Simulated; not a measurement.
BiCuP2S6:
```
CELL_PARAMETERS angstrom
      6.26031     0.00000     0.00000
     -3.13015     5.42159     0.00000
      0.00000     0.00000    33.00000
ATOMIC_POSITIONS crystal
  P  0.00000 0.00000 0.53290
  S  0.99114 0.30682 0.55228
  S  0.31568 0.00886 0.55228
  S  0.69318 0.68432 0.55228
  Cu 0.33333 0.66667 0.54142
  Bi 0.66667 0.33333 0.49167
  P  0.00000 0.00000 0.46454
  S  0.03924 0.71181 0.44772
  S  0.67257 0.96076 0.44772
  S  0.28819 0.32743 0.44772
```
Free-standing layer in the xy plane with vacuum along z and no interaction between images.

Relaxed with r²SCAN+D4. Independent particles, no excitons; A = (ω/c) L ε₂ for a thin sheet at normal incidence, 0.1 eV broadening, 6×6×1 k-mesh. On so coarse a mesh, small ripples between neighbouring energies may come from the sampling.

### Question
Tabulate the unnamed absorbance from the program at the r²SCAN+D4 level (PAW).

### Answer


```
E (eV)  A xx (%)
------  --------
0.2          0.0
0.4          0.0
0.6          0.0
0.8          0.0
1.0          0.0
1.2          0.0
1.4          0.0
1.6          0.0
1.8          0.0
2.0          0.0
2.2          0.0
2.4          0.0
2.6          0.5
2.8          4.0
3.0          5.2
3.2         16.5
3.4         14.7
3.6         17.4
3.8         14.3
4.0         17.4
4.2         14.1
4.4         12.5
4.6         13.8
4.8         22.9
5.0         18.6
5.2         20.5
5.4         15.5
5.6         14.8
5.8         16.5
6.0         13.8
6.2         14.3
6.4         15.0
6.6         14.0
6.8         13.5
7.0         12.1
7.2         13.0
7.4         14.0
7.6         14.8
7.8         13.0
8.0         14.7
```

Space group P3 (polar CuInP2S6-type). The layer was typed in or built on a layer type; whether it exists free-standing was not checked. The cell was relaxed with r²SCAN+D4 under the symmetry of its start; whether a distortion lowers the energy is not shown. No spin polarisation was allowed. Scalar-relativistic: spin–orbit coupling is off unless named, which matters more the heavier the elements.

Potentials: the later of the program's two PAW sets.
